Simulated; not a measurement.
Ga2AsP:
```xyz
4
Lattice="1.9611 1.1322 6.4081 -1.9611 1.1322 6.4081 0.0000 -2.2645 6.4081" Properties=species:S:1:pos:R:3 pbc="T T T"
Ga     0.0000     0.0000     0.0479
Ga     0.0000     0.0000     9.5627
P      0.0000     0.0000     7.2069
As     0.0000     0.0000    16.8251
```

Cartesian axes are those of the cell as given.

Question: Give the high-frequency dielectric tensor and the Born effective charge tensors of the independent atoms from DFPT, PBEsol in a plane-wave PAW code.

Answer: 
ε∞:
```
12.1  0.00  0.00
0.00  12.1  0.00
0.00  0.00  12.0
```
Z* of atom 1 (Ga), rows: field, columns: displacement, in e:
```
2.16  0.00  0.00
0.00  2.16  0.00
0.00  0.00  2.27
```
Z* of atom 2 (Ga), rows: field, columns: displacement, in e:
```
2.07  0.00  0.00
0.00  2.07  0.00
0.00  0.00  1.96
```
Z* of atom 3 (P), rows: field, columns: displacement, in e:
```
-2.26   0.00   0.00
 0.00  -2.26   0.00
 0.00   0.00  -2.24
```
Z* of atom 4 (As), rows: field, columns: displacement, in e:
```
-1.96   0.00   0.00
 0.00  -1.96   0.00
 0.00   0.00  -1.99
```

Space group R3m. The workflow started from a Materials Project entry (that database holds measured and hypothetical structures alike); the Crystallography Open Database copy checked does not list it. With P and As taken as one species the cell has the higher symmetry F-43m, so it may be an ordered model of a mixed-site phase. Its standing as an ambient phase is unchecked. Symmetry was held in the PBEsol relaxation; whether a distortion lowers the energy is not shown. Scalar-relativistic: spin–orbit coupling is off unless named, which matters more the heavier the elements.

Potentials: the later of the program's two PAW sets.
